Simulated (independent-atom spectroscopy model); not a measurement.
X-ray reflectivity of PbS / BaTiO₃ / V / InSb / Al₂O₃

Calculated: specular X-ray reflectivity by Parratt recursion with Névot-Croce roughness and Henke factors; no beam divergence or background; θ is the grazing angle of incidence, not 2θ. Photon energy 8047.8 eV; layers from the top.

```
 layer  density (g/cm³)  thickness (nm)  roughness of its top (nm)
   PbS             7.36            9.63                       0.62
BaTiO₃             5.83            48.9                        0.9
     V             6.07            10.3                       0.24
  InSb             5.22            27.9                       0.19
 Al₂O₃             3.95       substrate                       0.56
```

| θ (°) | log₁₀ R |
| --- | --- |
| 0.06 | -0.02 |
| 0.07 | -0.02 |
| 0.08 | -0.02 |
| 0.09 | -0.02 |
| 0.1 | -0.03 |
| 0.11 | -0.03 |
| 0.12 | -0.03 |
| 0.13 | -0.04 |
| 0.14 | -0.04 |
| 0.15 | -0.04 |
| 0.16 | -0.05 |
| 0.17 | -0.05 |
| 0.18 | -0.05 |
| 0.19 | -0.06 |
| 0.2 | -0.06 |
| 0.21 | -0.07 |
| 0.22 | -0.07 |
| 0.23 | -0.08 |
| 0.24 | -0.08 |
| 0.25 | -0.09 |
| 0.26 | -0.10 |
| 0.27 | -0.11 |
| 0.28 | -0.12 |
| 0.29 | -0.14 |
| 0.3 | -0.16 |
| 0.31 | -0.19 |
| 0.32 | -0.23 |
| 0.33 | -0.29 |
| 0.34 | -0.37 |
| 0.35 | -0.46 |
| 0.36 | -0.53 |
| 0.37 | -0.61 |
| 0.38 | -0.71 |
| 0.39 | -0.77 |
| 0.4 | -0.82 |
| 0.41 | -0.92 |
| 0.42 | -1.04 |
| 0.43 | -1.09 |
| 0.44 | -1.12 |
| 0.45 | -1.22 |
| 0.46 | -1.36 |
| 0.47 | -1.43 |
| 0.48 | -1.45 |
| 0.49 | -1.52 |
| 0.5 | -1.62 |
| 0.51 | -1.72 |
| 0.52 | -1.80 |
| 0.53 | -1.83 |
| 0.54 | -1.86 |
| 0.55 | -1.95 |

The reflectivity stays below one half from 0.34° on. Away from its ends the grid shows no minima deeper than 0.02 in log₁₀ R, and log₁₀ R is -2.0 at 0.55°.
